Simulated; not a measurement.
Calculated contact hyperfine fields for CoH2Cl2O

Cell: a diffraction structure from the COD, its atoms then relaxed with PBE in this cell.

```xyz
24
Lattice="8.8207 0.0000 0.0000 0.0000 3.5435 0.0000 0.0000 0.0000 11.2944" Properties=species:S:1:pos:R:3 pbc="T T T"
Co    1.5720    0.8859    5.4671
Co    2.8383    2.6576   11.1143
Co    5.9824    0.8859    0.1801
Co    7.2487    2.6576    5.8273
H     2.7710    0.8859    3.0833
H     1.6393    2.6576    8.7305
H     7.1814    0.8859    2.5639
H     6.0497    2.6576    8.2111
H     3.9636    0.8859    4.1647
H     0.4468    2.6576    9.8119
H     8.3739    0.8859    1.4825
H     4.8571    2.6576    7.1297
Cl    2.6609    2.6576    6.7328
Cl    1.7495    0.8859    1.0856
Cl    7.0712    2.6576   10.2088
Cl    6.1598    0.8859    4.5616
Cl    8.5007    0.8859    7.0357
Cl    4.7304    2.6576    1.3885
Cl    4.0903    0.8859    9.9059
Cl    0.3200    2.6576    4.2587
O     2.9875    0.8859    4.0430
O     1.4229    2.6576    9.6902
O     7.3978    0.8859    1.6042
O     5.8332    2.6576    7.2514
```

Sites (sets of like atoms) are named by element and the number of their first atom in this list.

Computed with an electronic-structure code: DFT, PBE, plane waves and PAW, scalar-relativistic, collinear spin, 420 eV cutoff, Γ-centred 3×6×2 k-points, Fermi–Dirac smearing 0.02 eV. Start moments as typed (μB): 3 3 -3 -3 0 0 0 0 0 0 0 0 0 0 0 0 0 0 0 0 0 0 0 0 by atom.

B_c = (2μ₀/3)μB(ρ↑ − ρ↓), with the spin density averaged over the Thomson radius around the nucleus, 7.77 T per e/Å³, positive along the up direction of the run. The valence column is what the valence and semicore waves of the PAW files give as listed; the rest comes from solving these waves and the inner shells again in each spin's potential.

Task: Give the site moments and the Fermi-contact fields.

Result: The cell's net moment is 0.00 μB. One atom of each set is listed; on Co, Cl13, Cl17 and O some atoms of the set carry the same values with the opposite sign.

```csv
site,atom,m (μB),B_c (T),valence column (T),rest (T)
Co,1,2.39,-22.1,28.3,-50.5
H5,5,0.00,0.0,0.0,0.0
H9,9,0.00,0.0,0.0,0.0
Cl13,13,0.10,6.9,7.1,-0.2
Cl17,17,-0.05,-2.9,-3.0,0.1
O,21,0.03,6.0,6.5,-0.6
```

On Co the field amounts to -9.3 T per μB of the site's moment: core polarisation sets it against the moment.

The program didn't check the stability of this electronic state in full, so a lower one may lie near. The magnetic order is the one that the run reached from its start moments, not necessarily the measured one. Semilocal functionals underestimate core polarisation, so for a given moment the contact field on a magnetic ion comes out too small, by up to a factor of two. Orbital and dipolar fields are left out; they are small for half-filled shells and for d³ or d⁸ ions in regular octahedra, but can rival the contact field on other open-shell ions, and on Co(II) among six neighbours they can exceed it. The positions come from a relaxation that may have had another order of the moments. The zeros on H5 and H9 can come from up and down neighbours that cancel in this order.

The run took 76 s of wall time (4.9 min of CPU time) and 3 GiB at its peak, on 4 threads of Intel Xeon 6975P-C (Granite Rapids) (x86_64; 32 cores open to the job, memory cap 8.0 GiB, no GPU), a shared host with a load of 0.4 a core.
